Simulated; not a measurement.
NbHO3 (Pmm2), relaxed with PBEsol (plane waves, PAW): a = 3.820 Å, b = 4.077 Å, c = 4.043 Å, α = β = γ = 90.00°.

- gap (eV): 1.62
- ΔH_f (eV/atom): -2.08
- B₀ by P(V) fit (GPa): 104
- electron conductivity mass (mₑ): 0.48

**Question.** The same phase is relaxed and computed with r²SCAN in the same code. What are the cell and these values now?

**Answer.** a = 3.8165 Å, b = 4.1014 Å, c = 4.0664 Å, α = 90.00°, β = 90.00°, γ = 90.00°.

gap (eV): 2.14
ΔH_f (eV/atom): -2.21
B₀ by P(V) fit (GPa): 101
electron conductivity mass (mₑ): 0.53

Typed or built starts, not in the databases checked: NbHO3, Pmm2 (Pearson symbol oP5). Began spin-polarised and lost the moments: NbHO3, Pmm2 (Pearson symbol oP5) with PBEsol; NbHO3, Pmm2 (Pearson symbol oP5) with r²SCAN. Unstable at this level: NbHO3, Pmm2 (Pearson symbol oP5) with PBEsol. All cells were relaxed under the symmetry of their starts (and spin orders); stability against distortions was not tested throughout. Scalar-relativistic: spin–orbit coupling is off unless named, which matters more the heavier the elements.

Potentials: the earlier of the program's two PAW sets. The files were generated under PBE; for other functionals the program regenerates the frozen cores, and for LDA and PBEsol the local potential too.

The program is a plane-wave DFT code.

Formation energies count from the lowest solids of the elements computed at the same level, not from gases.
